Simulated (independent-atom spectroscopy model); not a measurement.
**X-ray reflectivity of InSb / Si**

Model calculation of the specular X-ray reflectivity by Parratt recursion with Névot-Croce roughness and Henke factors; no beam divergence or background; θ is the grazing angle of incidence, not 2θ. Photon energy 6930.3 eV; layers from the top.

```tsv
layer	density (g/cm³)	thickness (nm)	roughness of its top (nm)
InSb	5.61	14	0.48
Si	2.33	substrate	0.65
```

```
θ (°)  log₁₀ R
  0.1    -0.03
 0.15    -0.05
  0.2    -0.08
 0.25    -0.12
  0.3    -0.20
 0.35    -0.34
  0.4    -0.59
 0.45    -1.06
  0.5    -1.77
 0.55    -1.97
  0.6    -1.79
 0.65    -1.81
  0.7    -2.01
 0.75    -2.38
  0.8    -2.89
 0.85    -3.01
  0.9    -2.77
 0.95    -2.67
    1    -2.74
 1.05    -2.95
  1.1    -3.31
 1.15    -3.72
  1.2    -3.69
 1.25    -3.46
  1.3    -3.38
 1.35    -3.43
  1.4    -3.62
 1.45    -3.94
  1.5    -4.29
 1.55    -4.28
  1.6    -4.09
 1.65    -4.00
  1.7    -4.03
 1.75    -4.19
  1.8    -4.46
 1.85    -4.76
  1.9    -4.82
 1.95    -4.67
    2    -4.58
 2.05    -4.59
  2.1    -4.72
 2.15    -4.94
  2.2    -5.20
 2.25    -5.31
  2.3    -5.22
 2.35    -5.14
  2.4    -5.14
 2.45    -5.24
  2.5    -5.42
 2.55    -5.64
  2.6    -5.78
 2.65    -5.76
  2.7    -5.70
 2.75    -5.70
  2.8    -5.77
 2.85    -5.92
  2.9    -6.10
 2.95    -6.24
    3    -6.28
 3.05    -6.25
```

The reflectivity stays below one half from 0.35° on. Away from its ends the grid shows 8 minima deeper than 0.02 in log₁₀ R, and log₁₀ R is -6.3 at 3.05°.
